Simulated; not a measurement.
LiF:
```xyz
2
Lattice="0.0000 1.9545 1.9545 1.9545 0.0000 1.9545 1.9545 1.9545 0.0000" Properties=species:S:1:pos:R:3 pbc="T T T"
Li     0.0000     0.0000     0.0000
F      1.9545     1.9545     1.9545
```

Cartesian axes are those of the cell as given.

Give the high-frequency dielectric tensor and the Born effective charge tensors of the independent atoms from DFPT, plane-wave PAW LDA.


ε∞:
```
2.12  0.00  0.00
0.00  2.12  0.00
0.00  0.00  2.12
```
Z* of atom 1 (Li), rows: field, columns: displacement, in e:
```
1.04  0.00  0.00
0.00  1.04  0.00
0.00  0.00  1.04
```
Z* of atom 2 (F), rows: field, columns: displacement, in e:
```
-1.04   0.00   0.00
 0.00  -1.04   0.00
 0.00   0.00  -1.04
```


Space group Fm-3m (rock salt). Symmetry was held in the LDA relaxation; phonons on a q-mesh show no instability.

Potentials: the later of the program's two PAW sets.
